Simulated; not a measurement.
An input:

Input:
```yaml
crystal:
  lattice:
    - [-2.0484478229, 2.0484478229, 4.8521948187]
    - [2.0484478229, -2.0484478229, 4.8521948187]
    - [2.0484478229, 2.0484478229, -4.8521948187]
  atoms:
    - { symbol: La, position: [0.0, 0.0, 0.0] }
    - { symbol: Si, position: [0.6354515945, 0.6354515945, 0.0] }
    - { symbol: Si, position: [0.3645484055, 0.3645484055, 0.0] }
    - { symbol: Ni, position: [0.25, 0.75, 0.5] }
    - { symbol: Ni, position: [0.75, 0.25, 0.5] }
kpoints:
  mp_grid: { grid: [14, 14, 14] }
hamiltonian:
  xc: r2scan
  pseudopotentials: { kind: paw }
scf:
  occupations: { method: gaussian, width: 0.05 }
relax:
  f_tol: 0.01
  max_steps: 60
  cell: { stress_tol: 0.015 }
output: { eigenvalues: true }
```

### Question
How many symmetry operations and irreducible k-points will the run report?

### Answer
16 operations, 244 of 2744 k-points.

### Question
With a cutoff of 500 eV, how many plane waves at Γ?

### Answer
2097.

It took very roughly 11 core-minutes on shared server cores.

Space group I4/mmm. The first step of the workflow began from a Materials Project structure, measured or hypothetical; the Crystallography Open Database files this formula in space group No. 139, but the cells were not matched. Its standing as an ambient phase is unchecked. Symmetry was held in the r²SCAN relaxation; its stability against distortions is not shown here. No spin polarisation was allowed. Scalar-relativistic: spin–orbit coupling is off unless named, which matters more the heavier the elements.

Potentials: the later of the program's two PAW sets.

The program is a plane-wave DFT code.
